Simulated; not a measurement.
The relaxed structure here is a generated cell of Be: the first start was made by placing the elements on the sites of a structure type, and the end was not matched to a known phase here, so it may be hypothetical. Known forms of Be include space group No. 194.

A relaxed structure of Be. These are r2SCAN (plane waves to 500 eV, PAW, scalar-relativistic) values and carry that method's errors.

```cif
data_Be
_chemical_formula_sum 'Be1'
_space_group_name_H-M_alt 'P 1'
_space_group_IT_number 1
_cell_length_a 2.17203
_cell_length_b 2.17203
_cell_length_c 2.17203
_cell_angle_alpha 90.000
_cell_angle_beta 90.000
_cell_angle_gamma 90.000
loop_
_space_group_symop_operation_xyz
  'x, y, z'
loop_
_atom_site_label
_atom_site_type_symbol
_atom_site_fract_x
_atom_site_fract_y
_atom_site_fract_z
_atom_site_occupancy
Be1 Be 0.00000 0.00000 0.00000 1
```

Question: Determine the symmetry and give the standard cell with its independent sites.

Answer: Space group Pm-3m (No. 221); a = 2.1720 Å, b = 2.1720 Å, c = 2.1720 Å, α = 90.00°, β = 90.00°, γ = 90.00°

```csv
atom,site,symmetry,x,y,z
Be,1a,m-3m,0.0000,0.0000,0.0000
```

This is the simple cubic type.

Question: Give the shortest distances between elements (the closest pairs, up to four, under 3.6 Å).

Answer: Be–Be 2.17 Å.

- Volume per atom: 10.25 Å³
- Density: 1.46 g/cm³
- Band gap: no gap (metallic)
- Density of states at the Fermi level: about 0.33 states/eV/atom (0.05 eV Fermi–Dirac broadening, 21×21×21 k-mesh)

No spin polarisation in the result.

The run could not lower the symmetry of its start; a shaken copy of this end point relaxes with r2SCAN to Fm-3m (No. 225), 0.97 eV/atom lower.
